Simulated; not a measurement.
**NaB: what symmetry allows forces and stress to be**

```
CELL_PARAMETERS angstrom
0.00000 2.80403 2.56248
2.80403 0.00000 2.56248
2.80403 2.80403 0.00000
ATOMIC_POSITIONS crystal
Na 0.01118 0.01118 0.98882
B 0.48882 0.48882 0.51118
```

These are results of an electronic-structure code, DFT PBEsol, scalar-relativistic, plane waves, PAW, not measurements.

Plane waves to 420 eV, a k mesh through Γ of 12×12×12 on the computed 2-atom cell and Gaussian smearing (0.10 eV); no spin polarisation.

This distorted cell has space group I4mm, with 8 operations.

Without a calculation: in which directions can each atom feel a force?

A force must be left unchanged by every operation that keeps its atom in place, so it lies in the space that those operations leave fixed. Atoms that the group maps onto each other feel forces of one size.
```csv
atom,site symmetry,operations at the site,equivalent to atom,allowed force (Cartesian)
Na1,4mm,8,1,"along (0.00, 0.00, 1.00)"
B2,4mm,8,2,"along (0.00, 0.00, 1.00)"
```

That leaves 2 independent force components of 6, tied by 1 condition that the forces sum to zero, so 1 remains. A relaxation in this cell that keeps the symmetry moves the atoms in these directions alone.

And the stress tensor?

It must be invariant under the point group, which leaves 2 independent components: yz, xz, xy vanish; xx = yy.

Do the computed values obey this?

Yes. Forces (eV/Å):
```
Na1  0.000  0.000 -0.455
B2   0.000  0.000  0.455
```

Stress (GPa, compression positive, xx yy zz yz xz xy): -3.80 -3.80 3.92 0.00 0.00 0.00. The program imposes the same operations on density, forces and stress, so this confirms the analysis and is no independent test of the calculation.

Cost: the PBEsol single point behind this (2 atoms in its input) took 5.8 s of wall time on one thread (processor not recorded). The command was `dft run input.yaml --threads 1 --pin off --max-ram 1331MiB --backend cpu --events-out ev --progress --plain --runs-dir out`. The program was a development build.
